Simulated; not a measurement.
# Formation energy of AcCl (space group R-3m, from a cell of LaCl)

Computed with an electronic-structure code (plane waves, PAW, 600 eV cutoff): PBE, scalar-relativistic, no spin polarisation, Γ-centred 10×10×10 mesh, 0.05 eV Gaussian smearing; PAW files: the program's generated set soft_2.

The cell came from substitution into a structure type; whether the compound takes it is for experiment to say.

The structure is trigonal, space group R-3m (No. 166). Conventional cell: a = 4.219 Å, b = 4.219 Å, c = 32.125 Å, α = 90.00°, β = 90.00°, γ = 120.00°. Ac (site symmetry 3m) is surrounded by 3 Cl at 3.07 Å. Cl (site symmetry 3m) has 3 Ac at 3.07 Å as nearest neighbours. (Shells end 15 % past the nearest neighbour.)

The elements were computed in their standard states (gases as isolated molecules) with the same datasets, cutoff and functional (metals past bismuth relaxed, though not below 94.5 % of their measured volumes, the rest of the way estimated from pressure and bulk modulus). Absolute energies hang on the potentials; compare differences alone.

Energy of the relaxed cell (4 atoms, smearing extrapolated to zero): -34233.894 eV. Elements, in eV/atom: Ac -16034.583, Cl -1079.444.

Task: What is the formation energy?

Result: [-34233.894 − (2 × -16034.583 + 2 × -1079.444)] / 4 = -1.46 eV/atom, or -141 kJ per mole of atoms.

The value is for 0 K, without zero-point energy and without any correction for the binding of gas molecules. Uncorrected semilocal values for oxides, chalcogenides and halides often miss by tenths of an eV an atom. A negative value shows stability against the elements alone, not against other compounds or structures.

A formal count (Ac³⁺, Cl⁻) leaves 2 electrons a formula unit beyond the anions' closed shells. They go into the bands above the anion p states, which fits the metal found.

Spin–orbit coupling, which matters for such heavy elements, is left out. The structure is built of weakly bound layers, and this functional has no dispersion term, so their spacing and all that hangs on it (volume, the soft elastic constants, low modes, dielectric constants) are poorly given.

Cost: the PBE single point behind this (4 atoms in its input) needed 3.3 min of wall time on 2 threads (processor not recorded). The program was a development build.
